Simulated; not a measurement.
Here is the system:

Relaxed HfO$_{2}$ (tetragonal-ZrO2 type, space group P4_2/nmc):

```xyz
12
Lattice="3.6044 0.0000 0.0000 0.0000 3.6044 0.0000 0.0000 0.0000 10.5285" Properties=species:S:1:pos:R:3 pbc="T T T"
Hf     0.0000     0.0000     0.0000
Hf     0.0000     0.0000     5.2643
Hf     1.8022     1.8022     2.6321
Hf     1.8022     1.8022     7.8964
O      0.0000     1.8022     1.0173
O      0.0000     1.8022     6.2815
O      0.0000     1.8022     3.6494
O      0.0000     1.8022     8.9137
O      1.8022     0.0000     1.6149
O      1.8022     0.0000     6.8791
O      1.8022     0.0000     4.2470
O      1.8022     0.0000     9.5113
```

The atoms are displaced by Q × the pattern below (from a DFPT mode at Z = (0.0, 0.0, 0.5), largest move 1; Q in Å), at fixed cell. It is one choice among 2 degenerate patterns. (q is in reciprocal vectors of the primitive cell; the cell shown is doubled to hold the pattern.)

```csv
atom,x,y,z
Hf1,0.000,0.030,0.000
Hf2,0.000,-0.030,0.000
Hf3,0.000,-0.030,0.000
Hf4,0.000,0.030,0.000
O5,0.000,-0.069,0.000
O6,0.000,0.069,0.000
O7,0.000,1.000,0.000
O8,0.000,-1.000,0.000
O9,0.000,0.069,0.000
O10,0.000,-0.069,0.000
O11,0.000,1.000,0.000
O12,0.000,-1.000,0.000
```

These are PBE (plane waves to 420 eV, PAW, scalar-relativistic) values and carry that method's errors. k mesh 9×9×3 (Γ-centred), Fermi-Dirac smearing 0.05 eV. Energies are smeared free energies. HfO2 is run without spin polarisation. HfO2 was relaxed with its symmetry unable to fall. Spin-orbit coupling is left out, though Hf is heavy. This is a high-temperature form of HfO2. ΔE is measured from the undisplaced structure.

The scan covers Q from -0.110 to 0.110 Å in 13 points.

Question: Which space group does the distorted structure have?

Answer: Pnma (No. 62), lowered from P4_2/nmc.

Question: What harmonic wavenumber does the curvature at Q = 0 give?

Answer: 21i cm⁻¹.

(For displaced atoms, the force is minus the slope of the energy, and its curvature is a force constant, which sets phonon frequencies.)
